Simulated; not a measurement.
LaCoN3 in space group C2/m (No. 12; Pearson symbol mS20) at seven volumes, DFT-LDA with PAW potentials, shape and atoms relaxed at each. One row is withheld.

```
V (Å³/atom)  P (GPa)  gap on the k-mesh (eV)
-----------  -------  ----------------------
13.530         10.55                    0.34
13.976          6.45                    0.37
14.422          2.95                    0.39
14.868          0.00                    0.41
15.314         -2.47                    0.43
15.760             ?                       ?
16.206         -6.12                    0.45
```

Q: Fit the shown pressures and predict the withheld one.

A: P = (3/2)B₀(x^(7/2) − x^(5/2))[1 + (3/4)(B′ − 4)(x − 1)] with x = (V₀/V)^(2/3). Least squares on the six rows gives V₀ = 14.870 Å³/atom, B₀ = 88.5 GPa, B′ = 4.98. At V = 15.760, x = 0.9620 and P = -4.45 GPa. The run itself gave -4.50 GPa.

Q: Do the same for the gap.

A: A parabola in y = ln(V/V₀) gives E_g = 0.41 + (0.6)y + (-2)y² eV; at y = 0.0581 that is 0.44 eV. The run gave 0.44 eV.

The first step of the workflow began from a Materials Project structure, measured or hypothetical; the Crystallography Open Database copy checked does not list it. Whether it is the stable phase at ambient conditions was not checked. The LDA relaxation kept the symmetry of its start; whether a distortion lowers the energy is not shown. No spin polarisation was allowed. Scalar-relativistic: spin–orbit coupling is off unless named, which matters more the heavier the elements.

Potentials: the later of the program's two PAW sets.
